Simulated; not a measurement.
CeIr5:
```cif
data_CeIr5
_chemical_formula_sum 'Ir5 Ce1'
_space_group_name_H-M_alt 'P6/mmm'
_space_group_IT_number 191
_space_group_name_Hall '-P 6 2'
_cell_length_a 5.23555
_cell_length_b 5.23555
_cell_length_c 4.31278
_cell_angle_alpha 90.000
_cell_angle_beta 90.000
_cell_angle_gamma 120.000
loop_
_atom_site_label
_atom_site_type_symbol
_atom_site_symmetry_multiplicity
_atom_site_Wyckoff_symbol
_atom_site_fract_x
_atom_site_fract_y
_atom_site_fract_z
_atom_site_occupancy
Ir1 Ir 2 c 0.33333 0.66667 0.00000 1
Ce1 Ce 1 a 0.00000 0.00000 0.00000 1
Ir2 Ir 3 g 0.50000 0.50000 0.50000 1
```

Relaxed at zero pressure with the unnamed program at the PBEsol level (PAW).

### Question
The volume is raised by 9 % and shape and atoms relax at that volume. What pressure results, and how do the axes share the change?

### Answer
-18.2 GPa; a 3.3 %, b 3.3 %, c 2.1 %; the energy rises by 95 meV/atom.

### Question
Give the new structure.

### Answer

Space group P6/mmm (No. 191); a = b = 5.4099 Å, c = 4.4029 Å, α = β = 90.00°, γ = 120.00°

```json
[
 {"atom": "Ir", "site": "2c", "symmetry": "-6m2", "x": "0.3333", "y": "0.6667", "z": "0.0000"},
 {"atom": "Ce", "site": "1a", "symmetry": "6/mmm", "x": "0.0000", "y": "0.0000", "z": "0.0000"},
 {"atom": "Ir", "site": "3g", "symmetry": "mmm", "x": "0.5000", "y": "0.5000", "z": "0.5000"}
]
```

The phase is kept; no other phase was compared at this pressure.

The workflow started from an entry of the Crystallography Open Database (COD). Its standing as an ambient phase is unchecked. Symmetry was held in the PBEsol relaxation; its stability against distortions is not shown here. The workflow began spin-polarised and lost its moments. The 4f shell is in the valence. No Hubbard U is applied. Axis ratios of metals converge slowly with the k-mesh, so a and c are less sure than the volume. Spin–orbit coupling is left out wherever it is not named.

Potentials: the later of the program's two PAW sets.
